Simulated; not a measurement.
## Two-dimensional Co$_{2}$MoS$_{4}$, first-principles data

Co₂MoS₄:
```xyz
7
Lattice="5.3584 0.0000 0.0000 0.0000 5.3584 0.0000 0.0000 0.0000 31.0000" Properties=species:S:1:pos:R:3 pbc="T T F"
Mo     0.0000     0.0000    15.5000
Co     2.6792     0.0000    15.5000
Co     0.0000     2.6792    15.5000
S      3.9918     3.9918    16.6632
S      1.3666     1.3666    16.6632
S      3.9918     1.3666    14.3368
S      1.3666     3.9918    14.3368
```
The run is spin-polarised; directions of the spins, atom by atom: 0 ↑ ↓ 0 0 0 0.
The layer is periodic in x and y and isolated along z.

Method: PBE in a plane-wave PAW code. Lattice and atoms are relaxed at this level; other levels are named.

**Structure**

```
Quantity                                     Value
-------------------------------------  -----------
In-plane lattice                       a = 5.358 Å
Distance between the outermost nuclei       2.33 Å
```

**Electronic structure**

```
Item                    Result
--------------------  --------
Electronic character  metallic
Work function          4.95 eV
```

**Magnetism**

```
Item                       Result
--------------  -----------------
Magnetic order  antiferromagnetic
Net moment       0.00 μB per atom
```

Space group P-42m (Cu2WS4-type). The layer was typed in or built on a layer type; whether it exists free-standing was not checked. The PBE relaxation kept the symmetry of its start, as lowered by the spin order; its stability against distortions is not shown here. Magnetic state: all values are for the antiferromagnetic order, which is not the lowest state found: of 3 collinear starts compared on a coarse 8×8×1 mesh at a fixed structure, the ferromagnetic one ended slightly lower in energy. The two orders are nearly degenerate, and the ground state is not settled here. The program gave a warning on the electronic state, which may not be the lowest. No Hubbard U is applied. The compound may be a true metal, but semilocal functionals without U, or a wrong spin order, can also close a gap.

Potentials: the later of the program's two PAW sets.
